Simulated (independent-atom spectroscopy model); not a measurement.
Simulated survey. Each area is atoms × Dirac-Hartree-Slater cross section × dipole angular factor (unpolarised light) × TPP-2M mean free path, with flat transmission and tabulated elemental binding energies, so there are no chemical shifts. The TPP-2M gap parameter is set to 0, which shortens the paths if the solid is an insulator. Listed are full shells bound by more than 14 eV, with kinetic energy above 150 eV and area above 1 % of the strongest (a doublet is listed only if both partners pass the cuts on binding and kinetic energy, and then whole if its stronger partner passes 1 %); Auger lines and the 2s levels of N, O and F are left out, and shallow levels are bands in real solids. Conditions: photon energy 1486.7 eV, 54.7° between source and analyser; density 4.117 g/cm³.

Question: Every element of the compound shows at least one peak. Which elements are present, and in what ratio?

| binding energy (eV) | relative intensity |
| --- | --- |
| 18.3 | 4.9 |
| 21.6 | 21.3 |
| 23.5 | 16.8 |
| 32.7 | 3.4 |
| 34.8 | 3.8 |
| 42.2 | 1.5 |
| 69.7 | 1.6 |
| 226.4 | 36.8 |
| 237.9 | 25.3 |
| 294.6 | 29.9 |
| 297.3 | 15.3 |
| 378.6 | 25.1 |
| 400.9 | 18.0 |
| 463.4 | 7.1 |
| 563.4 | 5.7 |
| 685.4 | 100.0 |

In this model the signal per atom, relative to the largest, is 0.271 for the peak at 294.6, 1.00 for the peak at 226.4, 0.339 for the peak at 685.4.

Answer: K₃TaF₈. Assignments: 18.3 K 3p, 21.6 Ta 4f7/2, 23.5 Ta 4f5/2, 32.7 Ta 5p3/2, 34.8 K 3s, 42.2 Ta 5p1/2, 69.7 Ta 5s, 226.4 Ta 4d5/2, 237.9 Ta 4d3/2, 294.6 K 2p3/2, 297.3 K 2p1/2, 378.6 K 2s, 400.9 Ta 4p3/2, 463.4 Ta 4p1/2, 563.4 Ta 4s, 685.4 F 1s. Intensity over signal per atom gives K 29.9/0.271 ≈ 110, Ta 36.8/1.00 ≈ 37, F 100.0/0.339 ≈ 290, in the ratio 3 : 1 : 8.
